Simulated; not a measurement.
BaO:
```
CELL_PARAMETERS angstrom
      0.00000     2.77191     2.77191
      2.77191     0.00000     2.77191
      2.77191     2.77191     0.00000
ATOMIC_POSITIONS crystal
  Ba 0.00000 0.00000 0.00000
  O  0.50000 0.50000 0.50000
```

Cartesian axes are those of the cell as given.

**Question.** Give the high-frequency dielectric tensor and the Born effective charge tensors of the independent atoms from DFPT, r²SCAN in a plane-wave PAW code.

**Answer.** 
ε∞:
```
3.88  0.00  0.00
0.00  3.88  0.00
0.00  0.00  3.88
```
Z* of atom 1 (Ba), rows: field, columns: displacement, in e:
```
2.71  0.00  0.00
0.00  2.71  0.00
0.00  0.00  2.71
```
Z* of atom 2 (O), rows: field, columns: displacement, in e:
```
-2.71   0.00   0.00
 0.00  -2.71   0.00
 0.00   0.00  -2.71
```

Static charges for comparison (Bader): Ba1 +1.48, O2 -1.48 e. Born charges measure polarisation by displacement and can exceed these by far.

Space group Fm-3m (rock salt). The r²SCAN relaxation kept the symmetry of its start; phonons on a q-mesh show no instability. Spin–orbit coupling is left out wherever it is not named.

Potentials: the later of the program's two PAW sets.
